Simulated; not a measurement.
With DFT-LDA with PAW potentials, AlCl3 in the monoclinic phase (C2/m; Al on 4g, Cl on 4i, Cl on 8j) relaxes to a = 5.845 Å, b = 10.116 Å, c = 5.988 Å, β = 108.4°. Al has 6 nearest neighbours from 2.30 Å (octahedral); Cl on 4i has 2 nearest neighbours from 2.30 Å (bent); Cl on 8j has 2 nearest neighbours from 2.30 Å (bent). Its formation energy from the elements is -1.56 eV/atom, with no fitted shifts.

The Kohn–Sham gap is 4.91 eV (indirect). Electrons at the band edge weigh 0.66, 0.84, 1.3 mₑ (principal values). The hole mass is 0.87, 1.4, 2.7 mₑ (principal values).

The bulk modulus is 18.4 GPa. The elastic constants imply a Debye temperature near 270 K. Born charges are Al +2.85, Cl -0.95 e. The phonon dispersion is stable (no imaginary branch). Without the LO–TO term the highest mode at Γ lies at 453 cm⁻¹.

The workflow started from a Materials Project entry (that database holds measured and hypothetical structures alike); the Crystallography Open Database files this formula in space group No. 12, but the cells were not matched. Its standing as an ambient phase is unchecked. Symmetry was held in the LDA relaxation. A crystal of weakly bound layers computed without a dispersion correction: the cell and the soft elastic constants depend strongly on that. The references are the lowest solids computed at this level, not always the standard phases (solids in place of the gases).

Potentials: the later of the program's two PAW sets.
